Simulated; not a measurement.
A starting guess for ScOF:

```xyz
12
Lattice="5.0380 0.0000 0.0000 0.0000 5.0661 0.0000 0.0000 0.0000 5.2541" Properties=species:S:1:pos:R:3 pbc="T T T"
Sc     1.3476     1.2232     0.1734
Sc     3.6904     3.7562     5.0807
Sc     1.3476     3.7562     2.4536
Sc     3.6904     1.2232     2.8005
F      0.3595     1.9214     1.9328
F      4.6785     4.4545     3.3213
O      0.3595     4.4545     0.6942
O      4.6785     1.9214     4.5599
F      2.3181     2.4940     3.8563
F      2.7199     5.0270     1.3979
O      2.3181     5.0270     4.0249
O      2.7199     2.4940     1.2292
```

Q: What pressure and largest force component does the unnamed program at the PBE level (PAW) find here?

A: 1.9 GPa and 1.30 eV/Å.

Q: Cell and atoms are relaxed under the start's symmetry. What changes?

A: The volume grows by 2.1 % and the energy changes by -63 meV/atom; space group P2_1. Structure at the end of this first relaxation, on a coarse k-mesh:
```xyz
12
Lattice="5.0797 0.0000 -0.1604 0.0000 5.1175 0.0000 -0.1673 0.0000 5.2728" Properties=species:S:1:pos:R:3 pbc="T T T"
Sc     1.3023     1.1289     0.0365
Sc     3.6102     3.6876     5.0758
Sc     1.3528     3.8192     2.3042
Sc     3.5597     1.2605     2.8082
F      0.2425     1.9507     1.9506
F      4.6699     4.5094     3.1617
O      0.3414     4.5576     0.7347
O      4.5710     1.9989     4.3777
F      2.1143     2.5249     3.8326
F      2.7981     5.0837     1.2797
O      2.2707     5.0864     3.8848
O      2.6417     2.5276     1.2275
```

The start of the workflow was typed in or built on a structure type; neither database checked (COD, Materials Project) lists it. Whether it is the stable phase at ambient conditions was not checked. The PBE relaxation kept the symmetry of its start; whether a distortion lowers the energy is not shown. No spin polarisation was allowed.

Potentials: the earlier of the program's two PAW sets.
